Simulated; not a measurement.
WC$_{2}$:
```yaml
crystal:
  lattice:
    - [3.23193, 0.00000, 0.00000]
    - [-1.61597, 2.79894, 0.00000]
    - [0.00000, 0.00000, 9.09688]
  atoms:
    - { symbol: W, position: [0.33333, 0.66667, 0.25000] }
    - { symbol: W, position: [0.66667, 0.33333, 0.75000] }
    - { symbol: C, position: [0.33333, 0.66667, 0.84218] }
    - { symbol: C, position: [0.66667, 0.33333, 0.34218] }
    - { symbol: C, position: [0.66667, 0.33333, 0.15782] }
    - { symbol: C, position: [0.33333, 0.66667, 0.65782] }
```

Relaxed with LDA. Special points in fractions of this cell's reciprocal vectors: Γ (0.000, 0.000, 0.000); M (0.500, 0.000, 0.000); K (0.333, 0.333, 0.000); A (0.000, 0.000, 0.500); L (0.500, 0.000, 0.500); H (0.333, 0.333, 0.500).

Problem. List the band energies nearest the Fermi level at these points for LDA in a plane-wave PAW code.

Solution. In eV from the Fermi level; about four levels below and three above (degenerate sets whole), none deeper than 8.9 eV; points with the same levels are listed once.

```tsv
k	below	above
Γ	-1.49 -1.49 -1.37 -1.37	3.32 3.36 4.80
M	-2.43 -1.61 -1.57 -1.18	0.45 1.47 1.49
K	-1.69 -1.69 -0.64 -0.60	0.61 0.61 0.76 0.76
A	-1.43 -1.43 -1.43 -1.43	3.32 3.32 5.47 5.47 5.47 5.47
L	-2.47 -2.47 -1.07 -1.07	0.87 0.87 1.48 1.48
H	-1.75 -1.75 -0.62 -0.62	0.35 0.35 1.03 1.03
```

Space group P6_3/mmc. The start of the workflow was typed in or built on a structure type; neither database checked (COD, Materials Project) lists it. Whether it is the stable phase at ambient conditions was not checked. The cell was relaxed with LDA under the symmetry of its start. At this level the phase is dynamically unstable (imaginary phonons). No spin polarisation was allowed. Its formation energy is also positive at this level, and with imaginary phonons this cell is not even metastable: it is a hypothetical structure held by symmetry. A crystal of weakly bound layers computed without a dispersion correction: the cell and the soft elastic constants depend strongly on that. Spin–orbit coupling is left out wherever it is not named.

Potentials: the earlier of the program's two PAW sets. The files were generated under PBE; for other functionals the program regenerates the frozen cores, and for LDA and PBEsol the local potential too.
